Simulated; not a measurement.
An input and the part of its output that reports the observables at the nuclei.

The cell is a Materials Project structure (computed, not necessarily an observed phase), taken as it stands.

```yaml
crystal:
  lattice:
    - [7.032318, 0.0, 0.0]
    - [0.589224, 7.0192, 0.0]
    - [1.242239, 0.383246, 8.100564]
  atoms:
    - { symbol: H, position: [0.093363, 0.130696, 0.563764] }
    - { symbol: H, position: [0.589564, 0.676005, 0.905421] }
    - { symbol: H, position: [0.521899, 0.93982, 0.503937] }
    - { symbol: H, position: [0.406222, 0.311596, 0.089781] }
    - { symbol: H, position: [0.912986, 0.310176, 0.086007] }
    - { symbol: H, position: [0.792426, 0.383732, 0.274762] }
    - { symbol: H, position: [0.759731, 0.16565, 0.206568] }
    - { symbol: H, position: [0.247822, 0.889991, 0.227265] }
    - { symbol: H, position: [0.337594, 0.665335, 0.229059] }
    - { symbol: H, position: [0.367791, 0.782838, 0.382041] }
    - { symbol: H, position: [0.238832, 0.830976, 0.797105] }
    - { symbol: H, position: [0.077417, 0.691404, 0.914917] }
    - { symbol: H, position: [0.207362, 0.613934, 0.730597] }
    - { symbol: H, position: [0.7271, 0.130873, 0.786589] }
    - { symbol: H, position: [0.699078, 0.368357, 0.715636] }
    - { symbol: H, position: [0.625298, 0.199711, 0.614479] }
    - { symbol: S, position: [0.323231, 0.301966, 0.449168] }
    - { symbol: S, position: [0.760853, 0.839327, 0.033292] }
    - { symbol: S, position: [0.709078, 0.680153, 0.549669] }
    - { symbol: S, position: [0.225645, 0.160181, 0.96341] }
    - { symbol: O, position: [0.15297, 0.164063, 0.450681] }
    - { symbol: O, position: [0.920566, 0.689692, 0.043635] }
    - { symbol: O, position: [0.845157, 0.821881, 0.544182] }
    - { symbol: O, position: [0.06878, 0.311883, 0.950423] }
    - { symbol: O, position: [0.4952, 0.174195, 0.479953] }
    - { symbol: O, position: [0.573897, 0.730823, 0.018047] }
    - { symbol: O, position: [0.503208, 0.799133, 0.521446] }
    - { symbol: O, position: [0.41513, 0.262293, 0.975462] }
    - { symbol: O, position: [0.265735, 0.440036, 0.575112] }
    - { symbol: O, position: [0.803787, 0.959805, 0.882661] }
    - { symbol: O, position: [0.743235, 0.538481, 0.424393] }
    - { symbol: O, position: [0.17922, 0.040303, 0.11359] }
    - { symbol: O, position: [0.347122, 0.383635, 0.279598] }
    - { symbol: O, position: [0.703969, 0.941318, 0.183836] }
    - { symbol: O, position: [0.657161, 0.583502, 0.716885] }
    - { symbol: O, position: [0.276223, 0.056182, 0.811466] }
    - { symbol: O, position: [0.791885, 0.302051, 0.178945] }
    - { symbol: O, position: [0.275655, 0.767977, 0.300269] }
    - { symbol: O, position: [0.20575, 0.694817, 0.825997] }
    - { symbol: O, position: [0.723926, 0.226713, 0.687626] }
kpoints:
  mp_grid: { grid: [3, 3, 3] }
scf:
  occupations: { method: fermi_dirac, width: 0.02 }
hamiltonian:
  xc: r2scan
  pseudopotentials: { kind: paw }
output:
  forces: true
  stress: true
  populations: true
  efg:
    quadrupole_moments_barn: { H: 0.00285783, S: -0.0694, O: -0.02558 }
    contact_densities: true
  write_density: true
  write_potential: true
  elf: true
  volumetric_format: npy
```

```sh
dft run input.yaml --threads 1 --pin off --max-ram 2560MiB --backend cpu --events-out ev --progress --plain --runs-dir out
```

Of the output, the block on the nuclei alone is shown; the set-up, the SCF iterations, energies, forces and stress are cut. 

```
--- PAW observables at the nuclei: V_zz in 10²¹ V/m², potentials from the cell's mean, atoms counted from 1 ---
  atom   1  H  V_zz =    +3.730857   η = 0.1154   by run symmetry: allowed   C_q = +0.2578 MHz
            electrostatic potential = -33.088392 V   contact ρ = 2.806133 e/Å³
  atom   2  H  V_zz =    +2.597709   η = 0.1604   by run symmetry: allowed   C_q = +0.1795 MHz
            electrostatic potential = -33.340931 V   contact ρ = 2.590871 e/Å³
  atom   3  H  V_zz =    +2.605169   η = 0.1855   by run symmetry: allowed   C_q = +0.1800 MHz
            electrostatic potential = -33.216913 V   contact ρ = 2.597004 e/Å³
  atom   4  H  V_zz =    +2.584771   η = 0.1592   by run symmetry: allowed   C_q = +0.1786 MHz
            electrostatic potential = -33.251323 V   contact ρ = 2.581369 e/Å³
  atom   5  H  V_zz =    +1.395244   η = 0.2437   by run symmetry: allowed   C_q = +0.0964 MHz
            electrostatic potential = -32.931228 V   contact ρ = 2.307101 e/Å³
  atom   6  H  V_zz =    +2.761805   η = 0.1570   by run symmetry: allowed   C_q = +0.1908 MHz
            electrostatic potential = -32.857419 V   contact ρ = 2.560242 e/Å³
  atom   7  H  V_zz =    +2.518869   η = 0.1732   by run symmetry: allowed   C_q = +0.1741 MHz
            electrostatic potential = -32.885165 V   contact ρ = 2.525588 e/Å³
  atom   8  H  V_zz =    +1.765996   η = 0.1884   by run symmetry: allowed   C_q = +0.1220 MHz
            electrostatic potential = -32.575111 V   contact ρ = 2.357904 e/Å³
  atom   9  H  V_zz =    +3.380655   η = 0.1559   by run symmetry: allowed   C_q = +0.2336 MHz
            electrostatic potential = -32.668803 V   contact ρ = 2.729905 e/Å³
  atom  10  H  V_zz =    +2.314342   η = 0.2010   by run symmetry: allowed   C_q = +0.1599 MHz
            electrostatic potential = -32.595469 V   contact ρ = 2.527788 e/Å³
  atom  11  H  V_zz =    +2.451607   η = 0.1675   by run symmetry: allowed   C_q = +0.1694 MHz
            electrostatic potential = -32.834160 V   contact ρ = 2.526070 e/Å³
  atom  12  H  V_zz =    +1.162608   η = 0.2663   by run symmetry: allowed   C_q = +0.0803 MHz
            electrostatic potential = -32.851264 V   contact ρ = 2.250086 e/Å³
  atom  13  H  V_zz =    +3.076530   η = 0.1418   by run symmetry: allowed   C_q = +0.2126 MHz
            electrostatic potential = -32.813910 V   contact ρ = 2.635837 e/Å³
  atom  14  H  V_zz =    +2.039406   η = 0.1769   by run symmetry: allowed   C_q = +0.1409 MHz
            electrostatic potential = -33.025276 V   contact ρ = 2.436671 e/Å³
  atom  15  H  V_zz =    +1.892094   η = 0.1998   by run symmetry: allowed   C_q = +0.1307 MHz
            electrostatic potential = -33.087448 V   contact ρ = 2.440182 e/Å³
  atom  16  H  V_zz =    +2.220824   η = 0.1891   by run symmetry: allowed   C_q = +0.1535 MHz
            electrostatic potential = -33.053070 V   contact ρ = 2.512188 e/Å³
  atom  17  S  V_zz =    +4.948104   η = 0.4424   by run symmetry: allowed   C_q = -8.3033 MHz
            electrostatic potential = -1619.734933 V   contact ρ = 19725.435001 e/Å³
  atom  18  S  V_zz =    +5.079719   η = 0.3467   by run symmetry: allowed   C_q = -8.5242 MHz
            electrostatic potential = -1620.062551 V   contact ρ = 19725.618314 e/Å³
  atom  19  S  V_zz =    +6.819188   η = 0.6544   by run symmetry: allowed   C_q = -11.4432 MHz
            electrostatic potential = -1620.141379 V   contact ρ = 19725.974441 e/Å³
  atom  20  S  V_zz =    +4.378901   η = 0.2710   by run symmetry: allowed   C_q = -7.3482 MHz
            electrostatic potential = -1619.911318 V   contact ρ = 19725.506820 e/Å³
  atom  21  O  V_zz =   +16.080550   η = 0.9647   by run symmetry: allowed   C_q = -9.9462 MHz
            electrostatic potential = -614.999843 V   contact ρ = 2152.289513 e/Å³
  atom  22  O  V_zz =   +14.092489   η = 0.1568   by run symmetry: allowed   C_q = -8.7165 MHz
            electrostatic potential = -616.417784 V   contact ρ = 2153.251938 e/Å³
  atom  23  O  V_zz =   +12.591603   η = 0.2097   by run symmetry: allowed   C_q = -7.7882 MHz
            electrostatic potential = -616.805024 V   contact ρ = 2154.551672 e/Å³
  atom  24  O  V_zz =   +13.944010   η = 0.1518   by run symmetry: allowed   C_q = -8.6247 MHz
            electrostatic potential = -616.395631 V   contact ρ = 2153.379064 e/Å³
  atom  25  O  V_zz =   +14.635594   η = 0.1872   by run symmetry: allowed   C_q = -9.0524 MHz
            electrostatic potential = -616.056446 V   contact ρ = 2152.568706 e/Å³
  atom  26  O  V_zz =   +15.068124   η = 0.9687   by run symmetry: allowed   C_q = -9.3200 MHz
            electrostatic potential = -615.307496 V   contact ρ = 2151.911029 e/Å³
  atom  27  O  V_zz =   +14.460448   η = 0.9637   by run symmetry: allowed   C_q = -8.9441 MHz
            electrostatic potential = -615.153812 V   contact ρ = 2151.554430 e/Å³
  atom  28  O  V_zz =   +15.257798   η = 0.9141   by run symmetry: allowed   C_q = -9.4373 MHz
            electrostatic potential = -615.309609 V   contact ρ = 2152.106650 e/Å³
  atom  29  O  V_zz =   +13.885238   η = 0.1565   by run symmetry: allowed   C_q = -8.5883 MHz
            electrostatic potential = -616.376527 V   contact ρ = 2153.366404 e/Å³
  atom  30  O  V_zz =   +13.750034   η = 0.0870   by run symmetry: allowed   C_q = -8.5047 MHz
            electrostatic potential = -616.480637 V   contact ρ = 2153.065065 e/Å³
  atom  31  O  V_zz =   +14.177653   η = 0.1840   by run symmetry: allowed   C_q = -8.7692 MHz
            electrostatic potential = -616.514519 V   contact ρ = 2152.918567 e/Å³
  atom  32  O  V_zz =   +14.088194   η = 0.1039   by run symmetry: allowed   C_q = -8.7139 MHz
            electrostatic potential = -616.282690 V   contact ρ = 2152.654921 e/Å³
  atom  33  O  V_zz =   +14.309300   η = 0.1513   by run symmetry: allowed   C_q = -8.8506 MHz
            electrostatic potential = -616.209505 V   contact ρ = 2152.867934 e/Å³
  atom  34  O  V_zz =   +13.423284   η = 0.1846   by run symmetry: allowed   C_q = -8.3026 MHz
            electrostatic potential = -616.492822 V   contact ρ = 2153.399951 e/Å³
  atom  35  O  V_zz =   +14.507234   η = 0.2392   by run symmetry: allowed   C_q = -8.9730 MHz
            electrostatic potential = -616.227821 V   contact ρ = 2152.807499 e/Å³
  atom  36  O  V_zz =   +13.940599   η = 0.1302   by run symmetry: allowed   C_q = -8.6226 MHz
            electrostatic potential = -616.354870 V   contact ρ = 2153.181534 e/Å³
  atom  37  O  V_zz =   -15.429084   η = 0.2393   by run symmetry: allowed   C_q = +9.5432 MHz
            electrostatic potential = -614.325550 V   contact ρ = 2147.807041 e/Å³
  atom  38  O  V_zz =   -14.621602   η = 0.1639   by run symmetry: allowed   C_q = +9.0438 MHz
            electrostatic potential = -613.958168 V   contact ρ = 2148.786503 e/Å³
  atom  39  O  V_zz =   -15.015922   η = 0.3162   by run symmetry: allowed   C_q = +9.2877 MHz
            electrostatic potential = -614.253710 V   contact ρ = 2148.062816 e/Å³
  atom  40  O  V_zz =   -13.665477   η = 0.0554   by run symmetry: allowed   C_q = +8.4524 MHz
            electrostatic potential = -614.576587 V   contact ρ = 2148.384937 e/Å³
```

Hardware: 1 thread of AMD EPYC 7R43 64-Core Processor (Zen 3) (x86_64; 44 cores open to the job, memory cap 2.5 GiB, no GPU), a shared host with a load of 0.5 a core. Wall time 4.2 min, CPU time 4.2 min, peak memory 1.6 GiB.

The largest force is 0.7 eV/Å, so the atoms aren't at the calculated equilibrium and relaxing them would move these values.
